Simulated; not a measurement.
Bi$_{2}$Te$_{3}$:
```
CELL_PARAMETERS angstrom
      2.20079     1.27063    10.53413
     -2.20079     1.27063    10.53413
      0.00000    -2.54125    10.53413
ATOMIC_POSITIONS crystal
  Bi 0.60200 0.60200 0.60200
  Bi 0.39800 0.39800 0.39800
  Te 0.78545 0.78545 0.78545
  Te 0.21455 0.21455 0.21455
  Te 0.00000 0.00000 0.00000
```

Relaxed with r²SCAN+D4. Special points in fractions of this cell's reciprocal vectors: Γ (0.000, 0.000, 0.000); T (0.500, 0.500, 0.500); H2 (0.824, 0.176, 0.500); H0 (0.500, -0.176, 0.176); L (0.500, 0.000, 0.000); S0 (0.338, -0.338, 0.000); S2 (0.662, 0.000, 0.338); F (0.500, 0.000, 0.500).

Question: List the band energies nearest the valence-band maximum at these points for r²SCAN+D4 (plane waves, PAW).

Answer: In eV from the valence-band maximum; about four levels below and three above (degenerate sets whole), none deeper than 8.9 eV; points with the same levels are listed once.

```json
[
 {"k": "Γ", "below": "-1.54 -1.54 -0.80 -0.80 0.00", "above": "0.74 1.09 1.09"},
 {"k": "T", "below": "-1.32 -0.94 -0.94 -0.26", "above": "0.98 1.36 1.36"},
 {"k": "H2", "below": "-2.58 -1.64 -0.92 -0.68", "above": "1.67 1.99 2.75"},
 {"k": "L", "below": "-2.72 -1.97 -0.91 -0.56", "above": "1.05 1.65 2.93"},
 {"k": "S0", "below": "-2.85 -2.85 -1.55 -1.07 -0.64", "above": "1.62 2.40 2.41"},
 {"k": "F", "below": "-1.77 -1.64 -1.24 -1.02", "above": "1.45 1.70 2.28"}
]
```

Space group R-3m. Symmetry was held in the r²SCAN+D4 relaxation. Scalar-relativistic: spin–orbit coupling is off unless named, which matters more the heavier the elements.

Potentials: the earlier of the program's two PAW sets. The files were generated under PBE; for other functionals the program regenerates the frozen cores, and for LDA and PBEsol the local potential too.
